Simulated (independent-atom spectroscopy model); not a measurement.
X-ray reflectivity of MoS₂ / ZnO / GaN

Calculated: specular X-ray reflectivity by Parratt recursion with Névot-Croce roughness and Henke factors; no beam divergence or background; θ is the grazing angle of incidence, not 2θ. Photon energy 6930.3 eV; layers from the top.

| layer | density (g/cm³) | thickness (nm) | roughness of its top (nm) |
| --- | --- | --- | --- |
| MoS₂ | 4.84 | 21.9 | 0.13 |
| ZnO | 5.58 | 4.26 | 0.88 |
| GaN | 6.15 | substrate | 0.1 |

(θ (°), log₁₀ R): (0.090, -0.02), (0.130, -0.02), (0.170, -0.03), (0.210, -0.04), (0.250, -0.06), (0.290, -0.08), (0.330, -0.13), (0.370, -0.44), (0.410, -0.68), (0.450, -1.23), (0.490, -1.61), (0.530, -1.57), (0.570, -1.71), (0.610, -1.98), (0.650, -2.15), (0.690, -2.22), (0.730, -2.31), (0.770, -2.42), (0.810, -2.51), (0.850, -2.61), (0.890, -2.74), (0.930, -2.86), (0.970, -2.88), (1.010, -2.88), (1.050, -2.97), (1.090, -3.15), (1.130, -3.28), (1.170, -3.23), (1.210, -3.19), (1.250, -3.27), (1.290, -3.46), (1.330, -3.58), (1.370, -3.53), (1.410, -3.48), (1.450, -3.56), (1.490, -3.72), (1.530, -3.81), (1.570, -3.77), (1.610, -3.75), (1.650, -3.82), (1.690, -3.95), (1.730, -4.00), (1.770, -3.97), (1.810, -3.98), (1.850, -4.07), (1.890, -4.17), (1.930, -4.18), (1.970, -4.14), (2.010, -4.18), (2.050, -4.29)

The reflectivity stays below one half from 0.37° on. Away from its ends the grid shows 6 minima deeper than 0.02 in log₁₀ R, and log₁₀ R is -4.3 at 2.05°.
